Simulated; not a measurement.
GeO₂ in space group P3_221 (No. 154; Ge on 3a, O on 6c) at seven volumes, PBE (plane waves, PAW), shape and atoms relaxed at each. One row is withheld.

```csv
V (Å³/atom),P (GPa),gap on the k-mesh (eV)
13.093,4.02,3.34
13.525,2.52,3.32
13.956,1.19,3.27
14.388,0.01,3.22
14.820,?,?
15.251,-1.95,3.09
15.683,-2.81,3.02
```

**Question.** Fit the shown pressures and predict the withheld one.

**Answer.** Third-order Birch–Murnaghan: P = (3/2)B₀(x^(7/2) − x^(5/2))[1 + (3/4)(B′ − 4)(x − 1)] with x = (V₀/V)^(2/3). Least squares on the six rows gives V₀ = 14.393 Å³/atom, B₀ = 37.04 GPa, B′ = 2.93. At V = 14.820, x = 0.9807 and P = -1.04 GPa. The run itself gave -1.04 GPa.

**Question.** Do the same for the gap.

**Answer.** A parabola in y = ln(V/V₀) gives E_g = 3.22 + (-1.9)y + (-6)y² eV; at y = 0.0292 that is 3.16 eV. The run gave 3.16 eV.

The cell was relaxed with PBE under the symmetry of its start. Spin–orbit coupling is left out wherever it is not named.

Potentials: the later of the program's two PAW sets.
